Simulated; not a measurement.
**Optical anisotropy in uniaxial crystals**

A comparison from first-principles data. A wave plate or polarising prism needs a large difference between the ordinary and extraordinary index, and a gap wide enough to pass the light.

α-quartz SiO2 serves as the reference. Wavelength 1310 nm, with the indices taken from ε∞; only gaps 0.6 eV or more above the photon energy were drawn.

Data:

Methods, by column: ε∞ across c, ε∞ along c: LDA, linear response; gap: HSE06, on its own or a semilocal cell. Cells of the HSE06 gaps: the r²SCAN cell for BaTiO3 (R3m, slightly distorted cubic perovskite), β-Si3N4, α-quartz SiO2; its own cell for 6H-GaN.

The figures follow from the printed values by these rules: n_o = √(ε∞ across c); n_e = √(ε∞ along c); Δn = n_e − n_o; zero-order plate = λ/(4|Δn|).

| crystal | ε∞ across c | ε∞ along c | E_g (eV) | n_o | n_e | Δn | quarter-wave plate (μm) |
|---|---|---|---|---|---|---|---|
| BaTiO3 (R3m, slightly distorted cubic perovskite) | 6.349 | 6.043 | 3.96 | 2.5197 | 2.4583 | −0.0614 | 5.3 |
| β-Si3N4 | 4.236 | 4.312 | 5.77 | 2.0582 | 2.0765 | 0.0183 | 18 |
| α-quartz SiO2, reference | 2.524 | 2.558 | 7.78 | 1.5887 | 1.5994 | 0.0107 | 31 |
| 6H-GaN | 5.742 | 5.925 | 3.06 | 2.3962 | 2.4341 | 0.0379 | 8.6 |

Started from generated or typed cells, with no claim that the phase is known: 6H-GaN. Runs started from generated or typed cells of the structure named: β-Si3N4 (for some of its values). Whether these are the forms stable at ambient conditions was not checked: BaTiO3 (R3m, slightly distorted cubic perovskite). Known as low-temperature phases: BaTiO3 (R3m, slightly distorted cubic perovskite). Spin–orbit coupling is left out unless named; it moves the gap of BaTiO3 (R3m, slightly distorted cubic perovskite) by under 0.05 eV; no shift is given for 6H-GaN.

Worked example:

The steps for β-Si3N4:

n_o = √4.236 = 2.0582; n_e = √4.312 = 2.0765; Δn = 2.0765 − 2.0582 = 0.0183; plate thickness: 1310 nm/(4 × |0.0183|) = 18 μm.

Result:

In order of plate thickness, thinnest first: BaTiO3 (R3m, slightly distorted cubic perovskite) (5.3 ± 0.87), 6H-GaN (8.6 ± 2.1), β-Si3N4 (18 ± 7.2) ≈ α-quartz SiO2 (31 ± 16). The ± follows from allowances picked for this note (ε∞ across c 0.5 %, ε∞ along c 0.5 %, 8 % for the model), carried to first order and added in quadrature; ≈ joins neighbours closer than their two ± added in quadrature. On this figure 2 of 3 candidates do clearly better than the reference.

Positive uniaxial (n_e over n_o): β-Si3N4, α-quartz SiO2, 6H-GaN. Negative: BaTiO3 (R3m, slightly distorted cubic perovskite).

Caveats:

ε∞ is the long-wavelength electronic value; dispersion raises indices towards the gap. A plate needs the c axis in its plane, while layered crystals cleave across c. Where several phases of a formula are at hand, those over 0.1 eV/atom above the lowest were not drawn (by r²SCAN where it compared them, else by the largest value; a layered or molecular lowest phase counts only with a dispersion term); other phases could lie lower still. Crystals of Pb, Bi, Tl or Hg, those whose gap spin–orbit coupling moves by over 0.3 eV, and those of Te, I or Sb with no such test at hand were not drawn. The rows are a sample and no shortlist: familiar crystals first, some related and some not, whatever their agreement with measurement; tables with many equal figures were not kept. Limits of the draw: |Δn| over 0.006; no unfamiliar magnets, and cubic perovskites only if shown or known to be stable. As a rule kept out of such tables: 4f compounds, open-shell compounds run without a Hubbard term, cells found unstable in the tests at hand, cells close to a higher symmetry, and runs set to a pressure or over 12 % in volume from the crystal's fullest run.
